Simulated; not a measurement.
Computed with an electronic-structure code (plane waves, PAW, 600 eV cutoff): LDA, scalar-relativistic, no spin polarisation, 6×6×6 k-mesh, Gaussian smearing of 0.05 eV; PAW files: the program's generated set soft_2.

A compound XSe has these computed properties.

```yaml
Space_group: F-43m (No. 216)
Conventional_cell: a = 7.336 Å, b = 7.336 Å, c = 7.336 Å, α = 90.00°, β = 90.00°, γ = 90.00°
Volume: 49.35 Å³/atom
Band_gap: 1.74 eV
Smallest_direct_gap: 2.51 eV
Formation_energy_from_the_elements_0_K_uncorrected: -1.61 eV/atom
Bulk_modulus_Birch–Murnaghan: 26 GPa
Pressure_derivative_B0′: 4.1
Shear_modulus_Hill: 2.2 GPa
Young's_modulus: 6.3 GPa
Poisson's_ratio: 0.46
Elastically_stable: barely (least eigenvalue 1.4 GPa), so the shear moduli are uncertain
```

Sites: X on 4a, Se on 4d.

Q: Which element is X?
A. Ra
B. Fr
C. Th
D. Ac

A: A. X is Ra, so the compound is RaSe.

This is a trial structure: the heavier alkaline earths' oxides and chalcogenides take the rock-salt structure.

Kohn–Sham gaps of semilocal functionals lie under measured ones, often by a third or more. Spin–orbit coupling, which matters for such heavy elements, is left out.

Wall time of the runs with 2 atoms in the input, where recorded: LDA single point (5 runs), 3.3 to 19 s each; LDA elastic-constant run, 60 s. They ran on 4 threads of Arm Neoverse N1. The times give a sense of scale, and aren't a controlled comparison. The hosts were shared with other jobs. The program was a development build.
